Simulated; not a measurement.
A run. Input:

Input:
```yaml
crystal:
  lattice:
    - [-2.1156765828, 2.1156765828, 3.4096348579]
    - [2.1156765828, -2.1156765828, 3.4096348579]
    - [2.1156765828, 2.1156765828, -3.4096348579]
  atoms:
    - { symbol: Ba, position: [0.0, 0.0, 0.0] }
    - { symbol: F, position: [0.75, 0.25, 0.5] }
    - { symbol: F, position: [0.25, 0.75, 0.5] }
    - { symbol: F, position: [0.5, 0.5, 0.0] }
kpoints:
  mp_grid: { grid: [14, 14, 14] }
  band_path:
    path:
      - [[0.0, 0.0, 0.0], [0.0, 0.0, 0.5], [0.25, 0.25, 0.25], [0.0, 0.5, 0.0], [0.0, 0.0, 0.0], [0.5, 0.5, -0.5], [0.3462548945, 0.6537451055, -0.3462548945]]  # Γ-X-P-N-Γ-M-S
      - [[-0.3462548945, 0.3462548945, 0.3462548945], [0.0, 0.0, 0.0]]  # S_0-Γ
      - [[0.0, 0.0, 0.5], [-0.192509789, 0.192509789, 0.5]]  # X-R
      - [[0.5, 0.5, -0.192509789], [0.5, 0.5, -0.5]]  # G-M
    npoints: 12
hamiltonian:
  xc: r2scan
  pseudopotentials: { kind: paw }
magnetization: { spin_polarized: true }
scf:
  n_extra_bands: 9
  convergence: { dr2_threshold: 0.0000000001 }
  occupations: { method: gaussian, width: 0.05 }
checkpoint: { write: metal.run }
output:
  forces: true
  stress: true
  eigenvalues: true
  cutoff_correction: 700 eV
  dos:
    e_range: [-15.0, 12.0]
    de: 0.05
    nscf_kmesh: { grid: [21, 21, 21] }
    projected: { site_lists: { cell: [Ba, F] } }
```

Output (shortened):

```
Pseudopotential: Ba, paw, valence charge 10
Pseudopotential: F, paw, valence charge 7
Functional definition: r2SCAN
Crystal: 4 atoms, lattice volume = 61.047 Å³
Basis set: ecut = 500 eV, 1549 PW (Γ), exchange–correlation on 144×144×144 points (64 copies of the dense FFT grid, shifted against one another)
Bands: 25, of which v1, the nominal top of the filled ones, is band 16 counted from 1 (15 counted from 0)
Symmetry: 16 space group operations
Space group: I4/mmm (ITA 139), of the structure as read, at distance tolerance 3.9e-5 Å
k-points: 244 of 2744
SCF iter   1: F=—  HF=-8400.349667 eV  |F-HF|=—  |Δ(HF+E_count)|=         —  Δρ=8.96e-2 (↑5.52e-2 ↓8.96e-2)  dr2=1.09e1  dr2_τ=6.50e-2  dr2_m=5.28e-1  M=1.000 μB ∫|m|=1.109 μB  β_m=0.30  ethr=3.10e-3  ⟨swp⟩=8.2  Hψ=82692  notcnv=0  defer=5
preconditioner: auto → Kerker (q_TF=auto, 2.437 Å⁻¹)
spin=Collinear: Kerker preconditioning applied to the charge; magnetization (m = ρ↑ − ρ↓) channel mixes plain (no charge-response kernel on spin).
SCF iter   2: F=—  HF=-8398.454327 eV  |F-HF|=—  |Δ(HF+E_count)|=    1.90e0  Δρ=5.24e-2 (↑2.65e-2 ↓5.24e-2)  dr2=3.89e0  dr2_τ=3.63e-2  dr2_m=2.67e-1  M=1.000 μB ∫|m|=1.083 μB  β_m=0.30  ethr=3.10e-3  ⟨swp⟩=3.0  Hψ=26440  notcnv=0  defer=2370  κ⁻¹=1.0e0(r=1)
SCF iter   3: F=—  HF=-8397.643697 eV  |F-HF|=—  |Δ(HF+E_count)|=   8.11e-1  Δρ=2.43e-2 (↑1.88e-2 ↓2.43e-2)  dr2=1.08e0  dr2_τ=2.42e-2  dr2_m=7.35e-2  M=1.000 μB ∫|m|=1.066 μB  β_m=0.30  ethr=3.10e-3  ⟨swp⟩=3.0  Hψ=25967  notcnv=0  defer=2295  κ⁻¹=1.6e-2(r=2)
SCF iter   4: F=—  HF=-8397.452801 eV  |F-HF|=—  |Δ(HF+E_count)|=   1.91e-1  Δρ=3.22e-2 (↑1.30e-2 ↓3.22e-2)  dr2=1.04e0  dr2_τ=1.25e-2  dr2_m=1.50e-1  M=1.000 μB ∫|m|=1.075 μB  β_m=0.30  ethr=3.10e-3  ⟨swp⟩=3.3  Hψ=21958  notcnv=0  defer=2259  κ⁻¹=1.4e-2(r=3)
SCF iter   5: F=—  HF=-8397.307371 eV  |F-HF|=—  |Δ(HF+E_count)|=   1.45e-1  Δρ=2.62e-2 (↑1.42e-2 ↓2.62e-2)  dr2=6.77e-1  dr2_τ=7.76e-3  dr2_m=8.96e-2  M=1.000 μB ∫|m|=1.073 μB  β_m=0.30  ethr=3.10e-3  ⟨swp⟩=3.5  Hψ=18776  notcnv=0  defer=2050  κ⁻¹=1.8e-3(r=4)…
SCF iter   6: F=—  HF=-8397.238129 eV  |F-HF|=—  |Δ(HF+E_count)|=   6.92e-2  Δρ=1.87e-2 (↑8.60e-3 ↓1.87e-2)  dr2=1.80e-1  dr2_τ=1.52e-2  dr2_m=4.74e-2  M=1.000 μB ∫|m|=1.072 μB  β_m=0.30  ethr=2.18e-3  ⟨swp⟩=3.7  Hψ=21305  notcnv=0  defer=2000  κ⁻¹=1.0e-4(r=5)…
SCF iter   7: F=—  HF=-8397.251812 eV  |F-HF|=—  |Δ(HF+E_count)|=   1.37e-2  Δρ=4.75e-3 (↑4.75e-3 ↓4.48e-3)  dr2=1.55e-2  dr2_τ=2.12e-3  dr2_m=7.98e-3  M=1.000 μB ∫|m|=1.072 μB  β_m=0.30  ethr=5.80e-4  ⟨swp⟩=2.5  Hψ=19113  notcnv=0  defer=1960  κ⁻¹=3.6e-5(r=6)…
SCF iter   8: F=—  HF=-8397.255035 eV  |F-HF|=—  |Δ(HF+E_count)|=   3.22e-3  Δρ=3.27e-3 (↑2.78e-3 ↓3.27e-3)  dr2=8.99e-4  dr2_τ=3.46e-4  dr2_m=4.52e-3  M=1.000 μB ∫|m|=1.074 μB  β_m=0.30  ethr=5.00e-5  ⟨swp⟩=2.0  Hψ=19976  notcnv=0  defer=1960  κ⁻¹=1.9e-6(r=7)…
Mixer restart at iter 10: flushing history
spin-set hold released at iteration 10 (site moments contracting)
SCF iter  24: F=-8397.258445 eV  HF=-8397.258445 eV  |F-HF|=0.00e0  |Δ(HF+E_count)|=  7.55e-10  Δρ=1.41e-7 (↑1.06e-7 ↓1.41e-7)  dr2=1.65e-11  dr2_τ=5.16e-13  dr2_m=1.22e-12  M=1.000 μB ∫|m|=1.082 μB  ethr=1.00e-12  ⟨swp⟩=4.1  Hψ=33552  notcnv=0
SCF 1 converged in 24 iterations: F = -8397.258445 eV  dr2 = 1.65e-11
Stability not checked (another_mixer)
NSCF: frozen V_eff on 112 k-points
NSCF: frozen V_eff on 726 k-points
SCF converged after 24 iterations
Magnetization: 1.0000 μB (16.0000 up, 15.0000 down)
Absolute magnetization: 1.0829 μB (∫|ρ↑−ρ↓|, with the PAW one-centre terms)
Spin contamination: 0.0041 ħ² per cell (⟨S²⟩ above its minimum at these occupations)
Per-site moments (μB) at R_I (Å): [(0.003064639817897516, 1.1207929299305186), (0.20732771585475016, 1.1207929299305186), (0.2073277158547501, 1.1207929299305186), (0.6065030472175904, 1.1207929299305186)]
Free energy (F): -8397.258445 eV
Harris-Foulkes:  -8397.258445 eV  (|F-HF|=0.00e0)
Internal energy: -8397.257299 eV  (E = F + TS)
E sigma→0 (E₀):  -8397.257872 eV
Entropy (-TS):   -0.001146 eV (-0.287 meV/atom)
Estimated correction to a cutoff of 700 eV: -0.018160 eV
Fermi energy:    3.619566 eV
--- Per-component energies (eV) ---
  E_band       = -134.126957
  E_kinetic    = 788.289510
  E_local      = -1835.391379  (includes V_loc(G=0)·N_el)
  E_nonlocal   = 275.102955
  E_hartree    = 670.872626
  E_xc         = -394.569942
  E_vxc        = -495.717246  (∫ρ·V_xc dr)
  E_paw        = -5858.896951  (= ΣΔE_a)
  E_vpaw       = -241.081098  (= ΣTr[D̂ρ^β])
  E_aug_tail   = 0.003019  (compensation charges beyond the density's cutoff)
  E_vtau       = 32.921973  (kinetic-family band-sum trace: ∫τ·v_τ [+ j·A + Jᵃ·Aᵃ] dr)
  E_ewald      = -2042.643376
  E_core_change = -0.023759  (= ΣΔE_core)
  E_smearing   = -0.001146  (= −TS)
  E_closure    =  0.000000  (closes the sum)
  Σ components = -8397.258445   (vs F -8397.258445, Δ=0.00e0)
  [band-id]    e_kinetic+e_local+e_nonlocal+2·e_hartree+e_vxc+e_vpaw+e_augmentation_tail+e_vtau = -134.127015   (vs E_band -134.126957, Δ=-5.74e-5)
--- Forces (eV/Å), atoms counted from 1 ---
  atom   1  Ba     0.00000000     0.00000000     0.00000000
  atom   2  F      0.00000000     0.00000000     0.00000000
  atom   3  F      0.00000000     0.00000000     0.00000000
  atom   4  F      0.00000000     0.00000000     0.00000000
  max |Σ_I F_I| component: 0.0 eV/Å
--- Stress (GPa, compression-positive) ---
       -0.002541       0.000000       0.000000
        0.000000      -0.002541       0.000000
        0.000000       0.000000      -0.007433
  P = ⅓ Tr σ = -0.0042 GPa (-0.042 kbar)
--- Band table (eV; the first three rows and the last of 488) ---
  k-point 0 ↑: bands = ["-20.1927", "-18.7737", "-17.2203", "-17.0436", "-4.4996", "-4.4240", "-4.4240", "-0.1527", "1.2583", "1.2583", "1.5181", "1.5181", "1.7402", "2.9333", "3.1707", "3.1707", "12.7871", "13.2132", "13.9337", "14.5006", "15.7422", …
  k-point 1 ↑: bands = ["-20.1686", "-18.7842", "-17.2273", "-17.0591", "-4.5141", "-4.4570", "-4.4066", "-0.1756", "1.2198", "1.2240", "1.5770", "1.5883", "1.8506", "2.9171", "3.0812", "3.1586", "12.8817", "13.3831", "13.9994", "14.5597", "15.6244", …
  k-point 2 ↑: bands = ["-20.0995", "-18.8127", "-17.2468", "-17.1041", "-4.5556", "-4.5474", "-4.3691", "-0.2193", "1.1558", "1.1782", "1.7456", "1.7653", "2.0929", "2.8421", "2.8708", "3.1229", "13.1198", "13.7684", "14.2653", "14.7356", "15.3037", …
  k-point 243 ↓: bands = ["-19.7238", "-17.3088", "-17.1233", "-16.8130", "-4.7275", "-4.7275", "-4.2159", "1.8146", "1.8146", "2.2535", "2.9102", "3.1635", "3.1635", "3.1716", "3.1716", "3.3450", "12.4853", "12.7778", "14.8612", "15.8108", "15.8108", …
```

Cost: roughly 5 core-minutes on shared cores.

The workflow started from a Materials Project entry (that database holds measured and hypothetical structures alike); the Crystallography Open Database copy checked does not list it. Its standing as an ambient phase is unchecked. The cell was relaxed with r²SCAN under the symmetry of its start; whether a distortion lowers the energy is not shown. The run started spin-polarised, from site moments left out of the input above, and ended ferromagnetic. This order was chosen from 5 collinear starts compared on coarse meshes (ties went to the first, and starts can fall back to one state), not a proven ground state. Other orbital occupations within this spin state were not tried. No Hubbard U is applied. Spin–orbit coupling is left out wherever it is not named.

Potentials: the later of the program's two PAW sets.

The program is a plane-wave DFT code.
